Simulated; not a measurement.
A starting guess for Al:

```xyz
1
Lattice="0.0000 2.0250 2.0250 2.0250 0.0000 2.0250 2.0250 2.0250 0.0000" Properties=species:S:1:pos:R:3 pbc="T T T"
Al     0.0000     0.0000     0.0000
```

Q: What pressure does the unnamed program at the PBE+D3(BJ) level (PAW) find here?

A: -4.1 GPa.

Q: Cell and atoms are relaxed under the start's symmetry. What changes?

A: The volume shrinks by 5.2 % and the energy changes by -12 meV/atom; space group Fm-3m. Structure at the end of this first relaxation, on a 14×14×14 k-mesh:
```xyz
1
Lattice="0.0000 1.9893 1.9893 1.9893 0.0000 1.9893 1.9893 1.9893 0.0000" Properties=species:S:1:pos:R:3 pbc="T T T"
Al     0.0000     0.0000     0.0000
```

The cell was relaxed with PBE+D3(BJ) under the symmetry of its start. The pairwise dispersion correction was not fitted to metals.

Potentials: the earlier of the program's two PAW sets.
